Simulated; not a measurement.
Sr2HgN, settings compared

Launch command:

```bash
dft run input.yaml --threads 1 --pin off --max-ram 2560MiB --backend cpu --events-out ev --progress --plain --runs-dir out
```

Input:

```yaml
crystal:
  lattice:
    - [1.914725, 3.316399, 0.0]
    - [-1.914725, 3.316399, 0.0]
    - [-1.914725, 1.105463, 7.357149]
  atoms:
    - { symbol: Hg, position: [0.0, 0.0, 0.0] }
    - { symbol: Sr, position: [0.2764, 0.4472, 0.8292] }
    - { symbol: Sr, position: [0.7236, 0.5528, 0.1708] }
    - { symbol: "N", position: [0.5, 0.0, 0.5] }
  symmetry: { tolerance: 0.0003 }
kpoints:
  mp_grid: { grid: [6, 6, 6], shift: [0, 0, 0] }
magnetization:
  spin_polarized: false
scf:
  occupations: { method: fermi_dirac }
hamiltonian:
  pseudopotentials: { kind: paw }
  xc: r2scan
basis:
  ecutwfc: 500
output:
  forces: true
  stress: true
  eigenvalues: true
```

Origin of the cell: a known structure type with other elements, at an estimated volume, so it need not be a known compound.

The smearing width isn't typed, so it takes its default of 0.1 eV.

Output of this run (shortened):

```
Warning: crystal.lattice misses the space group found at crystal.symmetry.tolerance 3.0e-4 in a digit that the deck types, which is why this is a warning: making the lattice exact moves one o […]
Pseudopotentials: kind: paw
Pseudopotential: Hg, paw, valence charge 20, recommended cutoff 500 eV (meta_gga), Hg.paw
Pseudopotential: Sr, paw, valence charge 10, recommended cutoff 500 eV (meta_gga), Sr.paw
Pseudopotential: N, paw, valence charge 5, recommended cutoff 500 eV (meta_gga), N.paw
Functional definition: r2SCAN
  exchange = r2scan_x(k0 = k0, k1 = k1, a1 = a1)
  correlation = r2scan_c
Crystal: 4 atoms, lattice volume = 93.436 Å³
Basis set: ecut = 500 eV, 2301 PW (Γ), exchange–correlation on 120×120×240 points (64 copies of the dense FFT grid, shifted against one another)
Bands: 27, of which v1, the nominal top of the filled ones, is band 23 counted from 1 (22 counted from 0)
[… 12 lines left out …]
Initial density: superposition of atomic densities (neutral atoms: chi_scale 0, normalization atom), corrected by the library's trained network
Functional: x = r2scan, c = r2scan; τ floored in thin density (d = 2e-4 eV/Å³)
SCF iter   1: F=—  HF=-21312.723687 eV  Δρ=2.06e-2  dr2=1.39e0  dr2_τ=1.06e-1
SCF iter   2: F=—  HF=-21312.899205 eV  Δρ=7.54e-3  dr2=9.69e-2  dr2_τ=1.96e-2
SCF iter   3: F=—  HF=-21312.912214 eV  Δρ=6.04e-3  dr2=3.48e-2  dr2_τ=5.31e-3
SCF iter   4: F=—  HF=-21312.901612 eV  Δρ=1.08e-3  dr2=1.55e-3  dr2_τ=1.06e-4
SCF iter   5: F=—  HF=-21312.901816 eV  Δρ=2.61e-4  dr2=6.83e-5  dr2_τ=4.55e-6
SCF iter   6: F=—  HF=-21312.901849 eV  Δρ=8.62e-5  dr2=8.37e-6  dr2_τ=3.99e-7
SCF iter   7: F=—  HF=-21312.901852 eV  Δρ=1.60e-5  dr2=3.03e-7  dr2_τ=2.44e-8
SCF iter   8: F=-21312.901852 eV  HF=-21312.901852 eV  Δρ=3.43e-6  dr2=1.10e-8  dr2_τ=1.15e-9
SCF 1 converged in 8 iterations: F = -21312.901852 eV  dr2 = 1.10e-8
SCF converged after 8 iterations
Free energy (F): -21312.901852 eV
Harris-Foulkes:  -21312.901852 eV  (|F-HF|=7.66e-9)
Internal energy: -21312.728884 eV  (E = F + TS)
E sigma→0 (E₀):  -21312.815368 eV
Entropy (-TS):   -0.172968 eV (-43.242 meV/atom)
Fermi energy:    10.297514 eV
--- Per-component energies (eV) ---
  E_band       = -706.959510
  E_kinetic    = 1248.965789
  E_local      = -6481.137981  (includes V_loc(G=0)·N_el)
  E_nonlocal   = 522.133176
  E_hartree    = 2631.691333
  E_xc         = -602.234888
  E_vxc        = -741.467079  (∫ρ·V_xc dr)
  E_paw        = -15531.071857  (= ΣΔE_a)
  E_vpaw       = -563.975570  (= ΣTr[D̂ρ^β])
  E_aug_tail   = 0.000419  (compensation charges beyond the density's cutoff)
  E_vtau       = 45.138920  (kinetic-family band-sum trace: ∫τ·v_τ [+ j·A + Jᵃ·Aᵃ] dr)
  E_ewald      = -3100.604311
  E_core_change = -0.470565  (= ΣΔE_core)
  E_smearing   = -0.172968  (= −TS)
  Σ components = -21312.901852   (vs F -21312.901852, Δ=0.00e0)
--- Forces (eV/Å), atoms counted from 1 ---
  atom   1  Hg    -0.000000     0.000000     0.000000
  atom   2  Sr     0.000000     0.000002   -10.648595
  atom   3  Sr    -0.000000    -0.000002    10.648595
  atom   4  N      0.000000    -0.000000     0.000000
  max |Σ_I F_I| component: 1.78e-15 eV/Å
--- Stress (GPa, compression-positive) ---
       45.138356       0.000000      -0.000000
        0.000000      45.138356       0.000005
       -0.000000       0.000005      23.236733
  P = ⅓ Tr σ = 37.8378 GPa (378.378 kbar)
```

The same input was run again with these changes:

1. `hamiltonian.pseudopotentials` { kind: paw } → { kind: nc }; `crystal.symmetry` { tolerance: 0.0003 } → { detect: false }
2. `scf.occupations.width` default → 0.05
3. `kpoints.mp_grid.grid` [6, 6, 6] → [4, 4, 4]; `scf.occupations.width` default → 0.025; `magnetization` { spin_polarized: false } → { spin_polarized: true } (starts: small); typed moments: Hg1 0.2, Sr2 0.2, Sr3 0.2, N4 0.2
4. `scf.occupations` { method: fermi_dirac } → { method: methfessel_paxton, width: 1.0 }; `scf.max_iter` default → 80

```tsv
run	end	SCF iterations	P (GPa)	max force component (eV/Å)	moment (μB)	ΔE(σ→0) (meV/atom)
base	converged	8	37.84	10.649	–	0
1	converged	12	38.08	10.563	–	–
2	converged	8	37.81	10.707	–	0.22
3	converged	28	40.17	10.033	1.88	-223.69
4	converged	8	37.86	10.567	–	-15.27
```

Energies are compared only where functional, datasets, charge and starting cell are the same.

Not properties of the system: run 3 (too coarse or loose: `kpoints.mp_grid.grid` = [4, 4, 4]), run 4 (a smearing of electronvolts).

Caveats of the base run: no moments, though an odd count or open d shells may carry them; no spin-orbit coupling, though heavy elements are present; the given cell is far from equilibrium, with atoms too close or a volume far off; the k mesh is coarse if the cell is a metal.

Run 1: the cutoff lies below the datasets' advice.
Run 3: one start, so the magnetic state may not be the lowest.
Run 4: wide smearing.

The base run took 9.4 s of wall time on 1 CPU thread(s) of a shared host, from the program's own first density.
